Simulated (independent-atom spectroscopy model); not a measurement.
## Ion backscattering of Tl₄SiS₄

Material: Tl₄SiS₄, density 6.339 g/cm³ (from a DFT-relaxed cell). Calculated for a thin film: kinematic factor at the mean atomic weight, Rutherford cross section in the laboratory frame with L'Ecuyer screening, area = atoms × cross section. Energy loss, isotope splitting and nuclear resonances are left out, resolution is ideal, and atoms about as light as the ion give no peak.

Input settings:

```yaml
task: "rbs"
elements: ["Tl", "Si", "S"]
counts: [4, 1, 4]
density: 6.339   # g/cm^3
ion: "Li"
ion_energy: 3.0   # MeV
scattering_angle: 170   # deg
```

Conditions: 3 MeV ⁷Li ions, scattering angle 170°.

```
energy (keV)  assignment  relative intensity  kinematic factor  cross section (b/sr)
        1089          Si                0.67            0.3630                 0.227
        1241           S                 3.6            0.4135                 0.305
        2618          Tl               100.0            0.8726                  8.46
```

Task: How do the shares of the listed intensity compare with the atomic fractions?

Result: Tl: 95.9 % of the intensity, 44.4 % of the atoms; S: 3.5 % of the intensity, 44.4 % of the atoms; Si: 0.6 % of the intensity, 11.1 % of the atoms. The Rutherford cross section grows roughly as Z².
